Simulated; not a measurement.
A starting guess for HfN:

```xyz
2
Lattice="0.0000 2.2370 2.2370 2.2370 0.0000 2.2370 2.2370 2.2370 0.0000" Properties=species:S:1:pos:R:3 pbc="T T T"
N      0.0000     0.0000     0.0000
Hf     2.2370     2.2370     2.2370
```

Question: What pressure does DFT-r²SCAN with PAW potentials find here?

Answer: 10.4 GPa.

Question: Cell and atoms are relaxed under the start's symmetry. What changes?

Answer: The volume grows by 3.5 % and the energy changes by -12 meV/atom; space group Fm-3m. Structure at the end of this first relaxation, on a coarse k-mesh:
```xyz
2
Lattice="0.0000 2.2628 2.2628 2.2628 0.0000 2.2628 2.2628 2.2628 0.0000" Properties=species:S:1:pos:R:3 pbc="T T T"
N      0.0000     0.0000     0.0000
Hf     2.2628     2.2628     2.2628
```

The cell was relaxed with r²SCAN under the symmetry of its start. No spin polarisation was allowed. Scalar-relativistic: spin–orbit coupling is off unless named, which matters more the heavier the elements.

Potentials: the later of the program's two PAW sets.
